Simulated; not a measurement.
**NbB: computed property card**

NbB:
```xyz
2
Lattice="2.8545 0.0000 0.0000 0.0000 2.8545 0.0000 0.0000 0.0000 2.8545" Properties=species:S:1:pos:R:3 pbc="T T T"
Nb     0.0000     0.0000     0.0000
B      1.4273     1.4273     1.4273
```

Space group Pm-3m (No. 221), CsCl type; conventional cell a = b = c = 2.8545 Å, α = β = γ = 90.00°.

Method: PBEsol in a plane-wave PAW code. Structure relaxed to zero pressure with the same functional. Other levels are named where they apply.

Cell and energy:

```
Item                                                          Value
-----------------------------------------------------  ------------
Volume per atom                                            11.63 Å³
Density                                                  7.40 g/cm³
Formation energy from the elements (no fitted shifts)  0.14 eV/atom
```

Electronic structure:

```
Quantity                                                                    Result
------------------------------------  --------------------------------------------
Electronic character                                             metallic (no gap)
Density of states at the Fermi level  0.90 states/eV per atom (mean over ±0.08 eV)
Gap with spin–orbit coupling                                       none (metallic)
```

Mechanics:

```
Property                                                               Result
-------------------------------------  --------------------------------------
Bulk modulus (Birch–Murnaghan fit)                                    234 GPa
Pressure derivative B′                                                    4.0
Elastic constants (relaxed ions, GPa)      C11 = 66.1, C12 = 319, C44 = -84.4
Mechanical stability                   unstable (C has a negative eigenvalue)
```

Phonons:

```
Item                                            Value
-----------------------------  ----------------------
Highest zone-centre frequency               420 cm^-1
Zone-centre stability          no imaginary mode at Γ
```

The cell is a constructed one: a structure type filled with these elements; neither database checked (COD, Materials Project) lists it. COD files the formula under space group No. 63. Its standing as an ambient phase is unchecked. The PBEsol relaxation kept the symmetry of its start. The run is not spin-polarised. As this level gives no gap, shear constants depend on the k-mesh and smearing (Fermi–Dirac, 0.1 eV here). As this level gives no gap, phonon frequencies hold no LO–TO term and depend on the k-mesh and smearing (Fermi–Dirac, 0.1 eV here). The references are the lowest solids computed at this level, not always the standard phases. Scalar-relativistic: spin–orbit coupling is off unless named, which matters more the heavier the elements.

Potentials: the earlier of the program's two PAW sets. The files were generated under PBE; for other functionals the program regenerates the frozen cores, and for LDA and PBEsol the local potential too.
